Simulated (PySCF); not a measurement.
A molecule has these computed properties:

```
Quantity                                                                                           Result
---------------------------------------------------------------------------------------------  ----------
orbital gap (PBE0/def2-TZVP, PySCF; gas phase, geometry B3LYP-D3(BJ)/def2-SVP)                    8.76 eV
highest occupied level (PBE0/def2-TZVP, PySCF; gas phase, geometry B3LYP-D3(BJ)/def2-SVP)        -8.12 eV
dipole moment (PBE0/def2-TZVP, PySCF; gas phase, geometry B3LYP-D3(BJ)/def2-SVP)                   1.96 D
mean static polarisability (PBE0/def2-TZVP, PySCF; gas phase, geometry B3LYP-D3(BJ)/def2-SVP)  68.7 bohr³
orbital gap (PBE/def2-TZVP, PySCF; gas phase, geometry B3LYP-D3(BJ)/def2-SVP)                     6.58 eV
dipole moment (PBE/def2-TZVP, PySCF; gas phase, geometry B3LYP-D3(BJ)/def2-SVP)                    1.90 D
mean static polarisability (PBE/def2-TZVP, PySCF; gas phase, geometry B3LYP-D3(BJ)/def2-SVP)   71.2 bohr³
highest occupied level (PBE/def2-TZVP, PySCF; gas phase, geometry B3LYP-D3(BJ)/def2-SVP)         -6.82 eV
```

**Question.** Identify it.
(A) C4H4F2 (SMILES F/C=C\C=C/F)
(B) C2H4N2OSi (SMILES N#C/N=C/O[SiH3])
(C) CH3BrFGa (SMILES [CH3][Ga]([F])[Br])
(D) C4H9FSi (SMILES F[SiH]1CCCC1)

**Answer.** D, C4H9FSi (SMILES F[SiH]1CCCC1). The others differ: C2H4N2OSi (SMILES N#C/N=C/O[SiH3]) has orbital gap 4.39 eV (PBE/def2-TZVP, PySCF) and orbital gap 6.65 eV (PBE0/def2-TZVP, PySCF); C4H4F2 (SMILES F/C=C\C=C/F) has orbital gap 3.81 eV (PBE/def2-TZVP, PySCF; gas phase, geometry PBE0-D3(BJ)/def2-SVP) and highest occupied level -5.56 eV (PBE/def2-TZVP, PySCF; gas phase, geometry PBE0-D3(BJ)/def2-SVP); CH3BrFGa (SMILES [CH3][Ga]([F])[Br]) has dipole moment 2.93 D (PBE/def2-TZVP, PySCF) and orbital gap 5.29 eV (PBE/def2-TZVP, PySCF).
